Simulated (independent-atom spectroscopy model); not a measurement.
Simulated: specular X-ray reflectivity by Parratt recursion with Névot-Croce roughness and Henke factors; no beam divergence or background; θ is the grazing angle of incidence, not 2θ. Photon energy 8047.8 eV (λ = 1.5406 Å).

**Question.** A film of Ru lies on Al₂O₃ (density 3.95 g/cm³, roughness 0.41 nm). What thickness, density and surface roughness give this curve?

| θ (°) | log₁₀ R |
| --- | --- |
| 0.1 | -0.02 |
| 0.15 | -0.02 |
| 0.2 | -0.03 |
| 0.25 | -0.04 |
| 0.3 | -0.06 |
| 0.35 | -0.08 |
| 0.4 | -0.13 |
| 0.45 | -0.23 |
| 0.5 | -0.55 |
| 0.55 | -1.55 |
| 0.6 | -1.53 |
| 0.65 | -1.35 |
| 0.7 | -1.59 |
| 0.75 | -2.28 |
| 0.8 | -3.48 |
| 0.85 | -2.43 |
| 0.9 | -2.24 |
| 0.95 | -2.38 |
| 1 | -2.83 |
| 1.05 | -4.02 |
| 1.1 | -3.67 |
| 1.15 | -3.11 |
| 1.2 | -3.04 |
| 1.25 | -3.21 |
| 1.3 | -3.64 |
| 1.35 | -4.30 |
| 1.4 | -4.09 |
| 1.45 | -3.78 |
| 1.5 | -3.73 |
| 1.55 | -3.87 |
| 1.6 | -4.17 |
| 1.65 | -4.47 |
| 1.7 | -4.47 |
| 1.75 | -4.35 |
| 1.8 | -4.33 |
| 1.85 | -4.42 |
| 1.9 | -4.60 |
| 1.95 | -4.77 |
| 2 | -4.84 |
| 2.05 | -4.83 |

**Answer.** The curve was made with thickness 13.8 nm, density 11.8 g/cm³ and roughness 0.94 nm. In a fit the fringe spacing fixes the thickness, the fringe contrast, and the critical angle where the film's is the higher one, the density, and the decay at high angle the roughness. Three successive clear minima on this grid, from 1.05° to 1.65°, give λ/(2Δsin θ) ≈ 15 nm without a refraction correction.
